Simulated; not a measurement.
Before relaxation, Co put at a top Zr site (Zr$_{2}$Au, I4/mmm (No. 139), (0 0 1) face):

```yaml
crystal:
  lattice:
    - [3.30854, 0.00000, 0.00000]
    - [0.00000, 3.30854, 0.00000]
    - [0.00000, 0.00000, 28.59113]
  atoms:
    - { symbol: Zr, position: [0.00000, 0.00000, 0.29729] }
    - { symbol: Au, position: [0.50000, 0.50000, 0.36285] }
    - { symbol: Zr, position: [0.00000, 0.00000, 0.42841] }
    - { symbol: Zr, position: [0.50000, 0.50000, 0.50129] }
    - { symbol: Au, position: [0.00000, 0.00000, 0.56528] }
    - { symbol: Zr, position: [0.50000, 0.50000, 0.62949] }
    - { symbol: Co, position: [0.50000, 0.50000, 0.73512] }
```

Method: DFT PBE, scalar-relativistic, plane waves, PAW. Settings: cutoff 420 eV, Γ-centred mesh 9×9×1 on the computed 7-atom cell, Gaussian smearing of 0.10 eV; collinear spin from starting moments 0 0 0 0 0 0 3 μB. The cell repeats along c with a dipole correction in the vacuum.

Atoms 1, 2, 3 (counted from 1) are held. The cell is fixed. Force threshold 0.03 eV/Å.

Task: Where does it end?

Result: The energy falls by 0.964 eV in 8 steps, to:

```xyz
7
Lattice="3.3085 0.0000 0.0000 0.0000 3.3085 0.0000 0.0000 0.0000 28.5911" Properties=species:S:1:pos:R:3 pbc="T T T"
Zr    0.0000    0.0000    8.5000
Au    1.6543    1.6543   10.3743
Zr    0.0000    0.0000   12.2487
Zr    1.6543    1.6543   14.3400
Au    0.0000    0.0000   16.1945
Zr    1.6543    1.6543   18.0498
Co    1.6543    1.6543   20.2343
```

The end is the local minimum or symmetric point that this start leads to.

Spin-orbit coupling is left out, which matters for the bands of heavy elements.

Wall times: PBE relaxation (2 runs, 6 to 7 atoms), 60 s to 7.6 min each on one thread (processor not recorded); PBE cell relaxation (3 atoms), 4.4 min on one thread of Arm Neoverse V2. Each time covers all that its run computed. Some hosts were shared, so the times are rough. The program was a development build.
